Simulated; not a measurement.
Li (9R (Sm type), R-3m) at seven volumes, plane-wave PAW LDA, shape and atoms relaxed at each. One row is withheld.

```tsv
V (Å³/atom)	P (GPa)
17.244	1.66
17.813	1.03
18.381	0.48
18.950	0.00
19.518	-0.42
20.087	-0.79
20.655	?
```

**Question.** Fit the shown pressures and predict the withheld one.

**Answer.** Third-order Birch–Murnaghan: P = (3/2)B₀(x^(7/2) − x^(5/2))[1 + (3/4)(B′ − 4)(x − 1)] with x = (V₀/V)^(2/3). Least squares on the six rows gives V₀ = 18.950 Å³/atom, B₀ = 14.98 GPa, B′ = 3.44. At V = 20.655, x = 0.9442 and P = -1.11 GPa. The run itself gave -1.12 GPa.

The workflow started from a Materials Project entry (that database holds measured and hypothetical structures alike); the Crystallography Open Database files this formula in space group No. 166, but the cells were not matched. It is not the phase usual at ambient conditions (space group No. 229). The LDA relaxation kept the symmetry of its start; whether a distortion lowers the energy is not shown.

Potentials: the earlier of the program's two PAW sets. The files were generated under PBE; for other functionals the program regenerates the frozen cores, and for LDA and PBEsol the local potential too.
